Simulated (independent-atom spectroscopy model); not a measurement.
Peak areas are calculated for a homogeneous solid (computed cross sections, dipole angular factors, TPP-2M paths, tabulated binding energies of the elements, no chemical shifts). The TPP-2M gap parameter is set to 0, which shortens the paths if the solid is an insulator. Listed are full shells bound by more than 14 eV, with kinetic energy above 150 eV and area above 1 % of the strongest (a doublet is listed only if both partners pass the cuts on binding and kinetic energy, and then whole if its stronger partner passes 1 %); Auger lines and the 2s levels of N, O and F are left out, and shallow levels are bands in real solids. Conditions: photon energy 1486.7 eV, 45° between source and analyser; density 8.585 g/cm³.

Problem. Every element of the compound shows at least one peak. Which elements are present, and in what ratio?

| binding energy (eV) | relative intensity |
| --- | --- |
| 16.9 | 13.1 |
| 17.7 | 9.1 |
| 26.3 | 2.5 |
| 73.5 | 21.8 |
| 122.9 | 6.2 |
| 153.6 | 34.4 |
| 293.2 | 11.0 |
| 333.5 | 4.9 |
| 414.2 | 3.7 |
| 443.9 | 100.0 |
| 451.4 | 68.6 |
| 665.3 | 54.8 |
| 703.2 | 26.1 |
| 827.2 | 15.7 |
| 1292.0 | 48.2 |
| 1333.0 | 30.5 |

In this model the signal per atom, relative to the largest, is 0.691 for the peak at 443.9, 1.00 for the peak at 1292.0.

Solution. DyIn₃. Assignments: 16.9 In 4d5/2, 17.7 In 4d3/2, 26.3 Dy 5p, 73.5 In 4p, 122.9 In 4s, 153.6 Dy 4d, 293.2 Dy 4p3/2, 333.5 Dy 4p1/2, 414.2 Dy 4s, 443.9 In 3d5/2, 451.4 In 3d3/2, 665.3 In 3p3/2, 703.2 In 3p1/2, 827.2 In 3s, 1292.0 Dy 3d5/2, 1333.0 Dy 3d3/2. Intensity over signal per atom gives In 100.0/0.691 ≈ 140, Dy 48.2/1.00 ≈ 48, in the ratio 3 : 1.
